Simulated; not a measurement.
With plane-wave PAW HSE06, HfO$_{2}$ in the fluorite structure (Fm-3m) relaxes to a = 5.056 Å. Hf has 8 nearest neighbours from 2.19 Å (cubic); O has 4 nearest neighbours from 2.19 Å (tetrahedral).

It is gapped at this level: 5.41 eV (direct). The valence maximum lies at X and the conduction minimum at X (3 equivalent valleys).

The bulk modulus is 271 GPa. Bader charges are Hf +2.81, O -1.41 e.

This is a known high-temperature phase of the composition, computed here at zero pressure and temperature. Symmetry was held in the HSE06 relaxation; whether a distortion lowers the energy is not shown. No spin polarisation was allowed. The hybrid was solved on a coarse mesh, the path and, where they were found, the r²SCAN edge points; its band edges are the extreme levels among these. Scalar-relativistic: spin–orbit coupling is off unless named, which matters more the heavier the elements.

Potentials: the later of the program's two PAW sets.
